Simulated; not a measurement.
Q: ScPd (CsCl type, Pm-3m) is relaxed with the unnamed program at the PBE level (PAW). What lattice parameters of the conventional cell result?

A: a = 3.316 Å.

The workflow started from an entry of the Crystallography Open Database (COD). Whether it is the stable phase at ambient conditions was not checked. Symmetry was held in the PBE relaxation; its stability against distortions is not shown here. The run is not spin-polarised.

Potentials: the later of the program's two PAW sets.
